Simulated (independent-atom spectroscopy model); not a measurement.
# X-ray reflectivity of Ti / SiC / W / BaTiO₃ / Al₂O₃

Calculated: specular X-ray reflectivity by Parratt recursion with Névot-Croce roughness and Henke factors; no beam divergence or background; θ is the grazing angle of incidence, not 2θ. Photon energy 8047.8 eV; layers from the top.

```
 layer  density (g/cm³)  thickness (nm)  roughness of its top (nm)
    Ti             4.02            13.4                       0.88
   SiC             2.89            4.31                       0.81
     W            17.36            2.72                       0.68
BaTiO₃             5.89             3.6                       0.21
 Al₂O₃             3.95       substrate                        0.2
```

(θ (°), log₁₀ R): (0.090, -0.03), (0.130, -0.04), (0.170, -0.06), (0.210, -0.08), (0.250, -0.13), (0.290, -0.27), (0.330, -1.15), (0.370, -0.58), (0.410, -0.50), (0.450, -0.72), (0.490, -1.03), (0.530, -1.00), (0.570, -0.94), (0.610, -1.04), (0.650, -1.27), (0.690, -1.52), (0.730, -1.59), (0.770, -1.56), (0.810, -1.61), (0.850, -1.77), (0.890, -2.00), (0.930, -2.14), (0.970, -2.12), (1.010, -2.12), (1.050, -2.20), (1.090, -2.38), (1.130, -2.55), (1.170, -2.61), (1.210, -2.62), (1.250, -2.70), (1.290, -2.88), (1.330, -3.11), (1.370, -3.27), (1.410, -3.34), (1.450, -3.45), (1.490, -3.67), (1.530, -3.98), (1.570, -4.16), (1.610, -4.14), (1.650, -4.16), (1.690, -4.28), (1.730, -4.39), (1.770, -4.37), (1.810, -4.29), (1.850, -4.27), (1.890, -4.31), (1.930, -4.35), (1.970, -4.36), (2.010, -4.33), (2.050, -4.30)

The reflectivity stays below one half from 0.33° on. Away from its ends the grid shows 5 minima deeper than 0.02 in log₁₀ R, and log₁₀ R is -4.3 at 2.05°.
